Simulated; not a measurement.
Here is the system:

Ga:
```xyz
2
Lattice="2.7352 0.0000 0.0000 0.0000 3.2861 0.0000 -1.3528 0.0000 3.9888" Properties=species:S:1:pos:R:3 pbc="T T T"
Ga     2.0413     0.8215     0.9282
Ga    -0.6589     2.4646     3.0606
```

This is the PBEsol-relaxed structure.

Problem. All from PBEsol (plane waves, PAW), unless another level is named. Predict the density of states at the Fermi level.

Solution. 0.33 states/eV per atom (mean over ±0.08 eV).

Problem. What about the gap with spin–orbit coupling?

Solution. none (metallic).

Space group P2_1/m. The workflow started from a Materials Project entry (that database holds measured and hypothetical structures alike); the Crystallography Open Database files this formula in space group No. 63, but the cells were not matched. It is not the phase usual at ambient conditions (space group No. 64). The cell lies within 0.15 Å of space group Cmcm, so the lower symmetry may be a remainder of the relaxation. The cell keeps a stress of up to 0.2 GPa. The PBEsol relaxation kept the symmetry of its start; of distortions, only those at the zone centre were tested. Spin–orbit coupling is left out wherever it is not named.

Potentials: the earlier of the program's two PAW sets. The files were generated under PBE; for other functionals the program regenerates the frozen cores, and for LDA and PBEsol the local potential too.
